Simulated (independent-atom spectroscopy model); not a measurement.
X-ray reflectivity of Al / Si

Simulated: specular X-ray reflectivity by Parratt recursion with Névot-Croce roughness and Henke factors; no beam divergence or background; θ is the grazing angle of incidence, not 2θ. Photon energy 6930.3 eV; layers from the top.

```tsv
layer	density (g/cm³)	thickness (nm)	roughness of its top (nm)
Al	2.54	18.8	0.62
Si	2.33	substrate	0.62
```

(θ (°), log₁₀ R): (0.100, -0.01), (0.150, -0.01), (0.200, -0.02), (0.250, -0.07), (0.300, -0.81), (0.350, -1.40), (0.400, -1.75), (0.450, -1.95), (0.500, -2.17), (0.550, -2.43), (0.600, -2.65), (0.650, -2.79), (0.700, -2.90), (0.750, -3.04), (0.800, -3.23), (0.850, -3.39), (0.900, -3.50), (0.950, -3.57), (1.000, -3.67), (1.050, -3.82), (1.100, -3.98), (1.150, -4.08), (1.200, -4.13), (1.250, -4.21), (1.300, -4.34), (1.350, -4.49), (1.400, -4.60), (1.450, -4.65), (1.500, -4.71), (1.550, -4.81), (1.600, -4.95), (1.650, -5.08), (1.700, -5.15), (1.750, -5.20), (1.800, -5.28), (1.850, -5.41), (1.900, -5.54), (1.950, -5.63), (2.000, -5.68), (2.050, -5.75)

The reflectivity stays below one half from 0.3° on. Away from its ends the grid shows no minima deeper than 0.02 in log₁₀ R, and log₁₀ R is -5.7 at 2.05°.
